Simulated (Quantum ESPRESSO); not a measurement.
Sr$_{2}$HfTiO$_{6}$, space group Fm-3m (No. 225):

```
CELL_PARAMETERS angstrom
      0.00000     4.04258     4.04258
      4.04258     0.00000     4.04258
      4.04258     4.04258     0.00000
ATOMIC_POSITIONS crystal
  Sr 0.25000 0.25000 0.25000
  Sr 0.75000 0.75000 0.75000
  Hf 0.00000 0.00000 0.00000
  Ti 0.50000 0.50000 0.50000
  O  0.74406 0.25594 0.25594
  O  0.25594 0.74406 0.74406
  O  0.25594 0.74406 0.25594
  O  0.74406 0.25594 0.74406
  O  0.25594 0.25594 0.74406
  O  0.74406 0.74406 0.25594
```
The geometry is a computed Materials Project entry, not a measured one. It is Sr2HfTiO6 in Fm-3m; whether this form has been observed was not checked. Stability against distortions was not tested. The run has no spin polarisation.

```
site  Wyckoff letter  site symmetry
----  --------------  -------------
Sr                 c           -43m
Hf                 a           m-3m
Ti                 b           m-3m
O                  e            4mm
```

Cores are frozen.

Problem. Where does symmetry force the field gradient to vanish or to be axial, and what does PBE PAW (JTH datasets; density from pw.x of a modified build of Quantum ESPRESSO, gradients reconstructed from it by a script) give?

Solution. 
```tsv
site	by symmetry	Vzz (a.u.)	η_Q
Sr	vanishes (cubic site)	0	–
Hf	vanishes (cubic site)	0	–
Ti	vanishes (cubic site)	0	–
O	axial, η = 0 (an axis of order 3 or more)	under 0.02	–
```
